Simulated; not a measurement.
SrCeN2:
```
CELL_PARAMETERS angstrom
      1.80809     1.04390     5.92016
     -1.80809     1.04390     5.92016
      0.00000    -2.08781     5.92016
ATOMIC_POSITIONS crystal
  N  0.23540 0.23540 0.23540
  N  0.76460 0.76460 0.76460
  Ce 0.50000 0.50000 0.50000
  Sr 0.00000 0.00000 0.00000
```

x, y and z are the axes in which the lattice vectors are written.

### Question
Give the high-frequency dielectric tensor and the Born effective charge tensors of the independent atoms from DFPT, plane-wave PAW PBEsol.

### Answer

ε∞:
```
10.4  0.00  0.00
0.00  10.4  0.00
0.00  0.00  7.78
```
Z* of atom 1 (N), rows: field, columns: displacement, in e:
```
-4.32   0.00   0.00
 0.00  -4.32   0.00
 0.00   0.00  -3.37
```
Z* of atom 3 (Ce), rows: field, columns: displacement, in e:
```
6.21  0.00  0.00
0.00  6.21  0.00
0.00  0.00  3.30
```
Z* of atom 4 (Sr), rows: field, columns: displacement, in e:
```
2.42  0.00  0.00
0.00  2.42  0.00
0.00  0.00  3.44
```

Static charges for comparison (Bader): N1 -1.61, Ce3 +1.86, Sr4 +1.36 e. Born charges measure polarisation by displacement and can exceed these by far.

Space group R-3m. The workflow started from an entry of the Crystallography Open Database (COD). Its standing as an ambient phase is unchecked. The PBEsol relaxation kept the symmetry of its start; its stability against distortions is not shown here. The workflow began spin-polarised and lost its moments. The 4f shell is in the valence. No Hubbard U is applied. Spin–orbit coupling is left out wherever it is not named.

Potentials: the later of the program's two PAW sets.
